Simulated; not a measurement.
# ThP (CsCl-type structure)

Computed with an electronic-structure code (plane waves, PAW, 420 eV cutoff): PBEsol, scalar-relativistic, no spin polarisation, Γ-centred 10×10×10 mesh, 0.05 eV Gaussian smearing; PAW files: the program's generated set soft_2.

```
CELL_PARAMETERS angstrom
3.50660 0.00000 0.00000
0.00000 3.50660 0.00000
0.00000 0.00000 3.50660
ATOMIC_POSITIONS crystal
Th 0.00000 0.00000 0.00000
P 0.50000 0.50000 0.50000
```

The start was a prototype's sites filled with these elements. The Crystallography Open Database lists the compound in space group Fm-3m (rock salt), so this is a trial structure.

The cell is relaxed to zero pressure at this level.

The cell has space group Pm-3m (read at 0.01 Å). In it the stress is -0.02, -0.02, -0.02, 0.00, 0.00, 0.00 GPa and the largest force component 0.000 eV/Å. Each change below starts from this cell, without further relaxation. Stress is in GPa, positive in compression, in the order xx, yy, zz, yz, xz, xy; energies are counted from the cell above and are free energies with the smearing's entropy, which match forces and stress in a metal.

One atom was moved along a Cartesian axis, and these forces appeared. Which atom, and about how far?
| atom | Fx (eV/Å) | Fy | Fz |
| --- | --- | --- | --- |
| Th1 | 0.221 | 0.000 | 0.000 |
| P2 | -0.221 | 0.000 | 0.000 |

Atom 2 (P) is moved by 0.05 Å along x; the energy changes by 5.5 meV per cell. Moving the other atom the opposite way is the same thing.

A single strain component, atoms carried along, gave the stress 1.46, 4.45, 1.46, 0.00, 0.00, 0.00. Which component, and about how large?

An engineering strain of -2 % in yy; the energy changes by 11.8 meV per cell.

Spin–orbit coupling, which matters for such heavy elements, is left out. The cell is a metal with an odd number of electrons, and spin polarisation wasn't tried.

Time and hardware: 3 timed runs behind this (PBEsol single point; inputs of 2 atoms) took 2 to 3.8 s of wall time each, on 4 threads (processor not recorded). The program was a development build.
